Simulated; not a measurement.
# How far is this TaGe2 from the hull?

These are results of DFT PBE, scalar-relativistic, plane waves, PAW, not measurements. Settings: cutoff 420 eV, Γ-centred meshes spaced at most about 0.3 Å⁻¹, and about 0.25 Å⁻¹ or finer for metals (2π included), Gaussian smearing. No spin polarisation.

Formation energies are uncorrected and refer to the elements' standard structures at the same level.

All energies are static (0 K, no zero-point motion). Spin–orbit coupling, which can matter for Ta, is left out.

The competitors are the elements and 3 reference phases of this chemical system (from databases or known types: Ta3Ge, Ta5Ge3, TaGe2), relaxed at the same level; other known phases may be missing.

The candidate was reached from: ErHg2 type (P6/mmm).

Space group P6/mmm (No. 191). a = 4.681 Å, b = 4.681 Å, c = 2.721 Å, α = 90.00°, β = 90.00°, γ = 120.00°
```csv
atom,site,symmetry,x,y,z
Ta,1a,6/mmm,0.0000,0.0000,0.0000
Ge,2d,-6m2,0.3333,0.6667,0.5000
```

Question: Where does it stand against these competitors?

Answer: Not the lowest form: another structure of the same formula lies lower. Its formation energy is 0.231 eV/atom. The lowest competing phase at this composition is this:

```tsv
phase	space group	source	share of atoms	ΔE_f (eV/atom)
TaGe2	P6_222 (No. 180)	COD	1.0000	-0.222
```

The candidate lies 0.45 eV/atom above this phase. The candidate matches no cell in the subsets of the Crystallography Open Database and the Materials Project at hand. The margin is far too high for a likely synthesis.
